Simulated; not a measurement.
## How far is this Al4Ni from the hull?

Computed with DFT PBE, scalar-relativistic, plane waves, PAW. Settings: cutoff 420 eV, Γ-centred meshes spaced at most about 0.3 Å⁻¹, and about 0.25 Å⁻¹ or finer for metals (2π included), Gaussian smearing. No spin polarisation.

Energies over the elements count from the elements' standard structures at the same level, with no fitted energy shifts.

These are static total energies at zero pressure.

The competitors are the elements and 8 reference phases of this chemical system (from databases or known types: Al2Ni3, Al3Ni, Al3Ni2, Al3Ni5, Al4Ni3, AlNi, AlNi2, AlNi3), relaxed at the same level; other known phases may be missing.

The candidate was reached from: Mn4N type (Pm-3m).

```xyz
5
Lattice="4.5125 0.0000 0.0000 0.0000 4.5125 0.0000 0.0000 0.0000 4.5125" Properties=species:S:1:pos:R:3 pbc="T T T"
Al    0.0000    0.0000    0.0000
Al    2.2562    2.2562    0.0000
Al    2.2562    0.0000    2.2562
Al    0.0000    2.2562    2.2562
Ni    2.2562    2.2562    2.2562
```

Q: Is it stable, and against what?

A: Not stable. Its formation energy is 0.044 eV/atom. The lowest competing mixture at this composition is this:

| phase | space group | source | share of atoms | ΔE_f (eV/atom) |
| --- | --- | --- | --- | --- |
| Al | - | element | 0.2000 | 0.000 |
| Al3Ni | Pnma (No. 62) | Materials Project | 0.8000 | -0.406 |

The mixture lies at -0.325 eV/atom, and the candidate lies 0.37 eV/atom above it. The candidate matches no cell in the subsets of the Crystallography Open Database and the Materials Project at hand. A phase this far over the hull is unlikely to be made.
